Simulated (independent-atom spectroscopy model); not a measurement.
## Tb₄Mg₃Co₂: electron backscattering and penetration

Material: Tb₄Mg₃Co₂, density 6.328 g/cm³ (from a DFT-relaxed cell). Monte Carlo simulation with 6000 electron tracks, free-atom Dirac elastic cross sections and the Joy-Luo stopping power; no straggling, secondaries or channelling.

Beam tilt 0° from the normal.

| beam (keV) | backscatter coefficient | mean exit energy / beam energy | depth holding 99 % of tracks (nm) | median deposition depth (nm) | radius holding 90 % of exits (nm) |
| --- | --- | --- | --- | --- | --- |
| 3 | 0.37 | 0.72 | 88 | 25 | 39 |
| 5 | 0.38 | 0.73 | 180 | 52 | 85 |
| 30 | 0.42 | 0.74 | 2900 | 840 | 1500 |

Run: 1.1 s of CPU time on 1 thread of Intel(R) Xeon(R) Processor @ 2.60GHz (shared host), peak memory 0.87 GiB.
